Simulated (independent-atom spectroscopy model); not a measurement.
Model calculation of the refractive index n = 1 − δ + i β from Henke atomic scattering factors, independent atoms; the tables cover 30 eV to 30 keV.

The intended calculation: Gd₄Cu₅P₇, density 7.056 g/cm³, photon energy 2293.2 eV.

Question: This was typed. What does the program do?

```yaml
formula: Gd4Cu5P7
density: 7056   # g/cm3
photon_energy: 2293.2   # eV
```

Answer: It runs and returns δ = 2.205e-01, β = 6.837e-02. The density was typed in kg/m³, 1000 times too large, and δ and β scale with it. The sound input gives δ = 2.205e-04 and β = 6.837e-05.
